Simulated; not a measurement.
Te$_{2}$Ru:
```
CELL_PARAMETERS angstrom
      5.33371     0.00000     0.00000
      0.00000     6.44102     0.00000
      0.00000     0.00000     4.03924
ATOMIC_POSITIONS crystal
  Te 0.21963 0.36710 0.00000
  Te 0.78037 0.63290 0.00000
  Te 0.71963 0.13290 0.50000
  Te 0.28037 0.86710 0.50000
  Ru 0.00000 0.00000 0.00000
  Ru 0.50000 0.50000 0.50000
```

Relaxed with r²SCAN. Special points in fractions of this cell's reciprocal vectors: Γ (0.000, 0.000, 0.000); X (0.500, 0.000, 0.000); S (0.500, 0.500, 0.000); Y (0.000, 0.500, 0.000); Z (0.000, 0.000, 0.500); U (0.500, 0.000, 0.500); R (0.500, 0.500, 0.500); T (0.000, 0.500, 0.500).

Problem. List the band energies nearest the valence-band maximum at these points for r²SCAN (plane waves, PAW).

Solution. In eV from the valence-band maximum; about four levels below and three above (degenerate sets whole), none deeper than 8.9 eV; points with the same levels are listed once.

```csv
k,below,above
Γ,-1.60 -1.45 -0.83 -0.68,1.02 1.17 2.51
X,-1.22 -1.22 -0.35 -0.35,1.47 1.47 2.22 2.22
S,-1.26 -1.26 -0.88 -0.88,1.15 1.15 2.40 2.40
Y,-1.30 -1.30 -0.78 -0.78,0.81 0.81 2.67 2.67
Z,-1.39 -1.39 -1.37 -1.37,1.34 1.34 1.77 1.77
U,-1.35 -1.35 -1.20 -1.20,1.26 1.26 1.42 1.42
R,-1.33 -1.33 -1.01 -1.01,1.17 1.17 2.19 2.19
T,-2.07 -2.07 -1.35 -1.35,0.52 0.52 2.35 2.35
```

Space group Pnnm. The first step of the workflow began from a Materials Project structure, measured or hypothetical; the Crystallography Open Database files this formula in space group No. 58, but the cells were not matched. Whether it is the stable phase at ambient conditions was not checked. The cell was relaxed with r²SCAN under the symmetry of its start; its stability against distortions is not shown here. No spin polarisation was allowed. Spin–orbit coupling is left out wherever it is not named.

Potentials: the later of the program's two PAW sets.
